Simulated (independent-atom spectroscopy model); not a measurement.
Calculated: angle-resolved photoelectron peak ratio of a uniform film on a substrate, with effective attenuation lengths from TPP-2M inelastic mean free paths (nominal band gaps) corrected for elastic scattering by the single-scattering albedo, Dirac-Hartree-Slater cross sections, magic-angle geometry in the dipole approximation. Angles are from the surface normal. Film GaP (3.94 g/cm³) on GaAs (5.32 g/cm³), photon energy 5414.7 eV, peaks P 1s (film) and As 2p3/2 (substrate).

Attenuation lengths: 5.42 nm for the film peak in the film, 6.61 nm for the substrate peak in the film and 6.23 nm in the substrate.

Question: The model is R = R∞·[1 − exp(−d/(L_f cos θ))]/exp(−d/(L_s cos θ)), with L_f and L_s the lengths of the film and substrate peaks in the film, and R∞ = 1.076 the ratio of the two bulk signals. How thick is the film?

```
emission angle (°)  film/substrate ratio
                 0                 0.175
                10                 0.178
                20                 0.187
                30                 0.204
                40                 0.233
                45                 0.253
                50                 0.281
                55                 0.318
```

Answer: d = 0.84 nm. At normal emission 1 − exp(−d/L_f) = 0.144 and exp(−d/L_s) = 0.881, which gives R ≈ 0.175.
